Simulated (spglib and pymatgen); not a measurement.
# MoN in P6₃/mmc

Space group P6₃/mmc (No. 194); a = 2.871 Å, b = 2.871 Å, c = 5.707 Å, α = 90.00°, β = 90.00°, γ = 120.00°

```json
[
 {"atom": "Mo", "site": "2a", "symmetry": "-3m.", "x": "0.0000", "y": "0.0000", "z": "0.0000"},
 {"atom": "N", "site": "2d", "symmetry": "-6m2", "x": "0.6667", "y": "0.3333", "z": "0.2500"}
]
```

Task: Do the factor-group analysis of the Γ-point phonons.

Result: Point group 6/mmm, 4 atoms in the primitive cell, 12 modes. Γ = B1g + E2g + 2A2u + B2u + 2E1u + E2u. Acoustic: A2u + E1u. IR active: A2u + E1u. Raman active: E2g. Silent: B1g + B2u + E2u. (Labels as in phonopy's character tables, standard setting.)

The structure is the DFT-relaxed one (GGA, GGA+U or r2SCAN) of Materials Project entry mp-1065394. (spglib and pymatgen; tolerance 0.01 Å.)
